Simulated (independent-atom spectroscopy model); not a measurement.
## Angle-resolved photoemission from 0.34 nm Hf on GaN

Calculated: angle-resolved photoelectron peak ratio of a uniform film on a substrate, with effective attenuation lengths from TPP-2M inelastic mean free paths (nominal band gaps) corrected for elastic scattering by the single-scattering albedo, Dirac-Hartree-Slater cross sections, magic-angle geometry in the dipole approximation. Angles are from the surface normal. Film Hf (13.28 g/cm³) on GaN (6.15 g/cm³), photon energy 1486.7 eV, peaks Hf 4d5/2 (film) and Ga 2p3/2 (substrate).

Attenuation lengths: 1.81 nm for the film peak in the film, 0.799 nm for the substrate peak in the film and 0.707 nm in the substrate.

The ratio is R = R∞·[1 − exp(−d/(L_f cos θ))]/exp(−d/(L_s cos θ)), with L_f and L_s the first two lengths and R∞ = 1.076 the ratio of the bulk signals, which holds the third.

| emission angle (°) | film/substrate ratio |
| --- | --- |
| 0 | 0.282 |
| 10 | 0.288 |
| 20 | 0.307 |
| 30 | 0.343 |
| 40 | 0.408 |
| 45 | 0.459 |
| 50 | 0.529 |
| 55 | 0.632 |
